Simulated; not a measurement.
SrSnO3 (cubic perovskite, Pm-3m) at seven volumes, the unnamed program at the r²SCAN level (PAW), scaled uniformly. One row is withheld.

| V (Å³/atom) | P (GPa) |
|---|---|
| 12.180 | 19.51 |
| 12.582 | ? |
| 12.984 | 5.44 |
| 13.385 | -0.01 |
| 13.787 | -4.60 |
| 14.188 | -8.46 |
| 14.590 | -11.72 |

Question: Fit the shown pressures and predict the withheld one.

Answer: P = (3/2)B₀(x^(7/2) − x^(5/2))[1 + (3/4)(B′ − 4)(x − 1)] with x = (V₀/V)^(2/3). Least squares on the six rows gives V₀ = 13.385 Å³/atom, B₀ = 166 GPa, B′ = 4.64. At V = 12.582, x = 1.0421 and P = 11.86 GPa. The run itself gave 11.88 GPa.

A made-up cell: these elements were put on the sites of a structure type; the Crystallography Open Database files this formula in space group No. 221, but the cells were not matched. Whether it is the stable phase at ambient conditions was not checked. The r²SCAN relaxation kept the symmetry of its start; its stability against distortions is not shown here. Scalar-relativistic: spin–orbit coupling is off unless named, which matters more the heavier the elements.

Potentials: the later of the program's two PAW sets.
